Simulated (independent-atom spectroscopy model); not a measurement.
## Co₂₁Re₂B₆: ion backscattering

Material: Co₂₁Re₂B₆, density 9.941 g/cm³ (from a DFT-relaxed cell). Simulated ion backscattering from a thin film (Rutherford cross sections with L'Ecuyer screening, mean atomic weights, no energy loss or resonances); ideal resolution, and atoms about as light as the ion give no peak.

Conditions: 2 MeV ⁴He ions, scattering angle 165°.

```tsv
energy (keV)	assignment	relative intensity	kinematic factor	cross section (b/sr)
433	B	0.75	0.2166	0.0252
1531	Co	100.0	0.7653	0.965
1838	Re	73.2	0.9189	7.42
```

**Question.** How do the shares of the listed intensity compare with the atomic fractions?

**Answer.** Co: 57.5 % of the intensity, 72.4 % of the atoms; Re: 42.1 % of the intensity, 6.9 % of the atoms; B: 0.4 % of the intensity, 20.7 % of the atoms. The Rutherford cross section grows roughly as Z².
